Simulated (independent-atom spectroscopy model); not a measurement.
**Y₁₀Cd₃Ni: X-ray fluorescence**

Material: Y₁₀Cd₃Ni, density 5.425 g/cm³ (from a DFT-relaxed cell). Simulated primary fluorescence of a thick homogeneous sample (Sherman equation, xraylib cascade cross sections); no secondary enhancement or detector response. Only a fixed set of main lines is modelled (Kα, Kβ; from Sc Lℓ, Lη, Lα, Lβ1-4,6,15, Lγ1-3; from Gd Mα and Mβ, which are rough), and Siegbahn partners within 80 eV are merged at their weighted mean. Lines under 1 keV or 0.3 % are left out.

Conditions: 22.163 keV photons, incidence 30°, take-off 60° from the surface.

```csv
energy (keV),assignment,relative intensity,depth (μm)
1.922,"Y Lα1,2",0.32,1.4
7.472,"Ni Kα1,2",0.78,6.4
14.933,"Y Kα1,2",100.0,16
16.734,"Y Kβ1,3",17.5,17
17.013,Y Kβ2,2.4,17
```

The depth is the 1/e sampling depth of each line in this geometry.

No peak is listed for Cd: its lines are not excited, lie outside the range or fall under the cut.
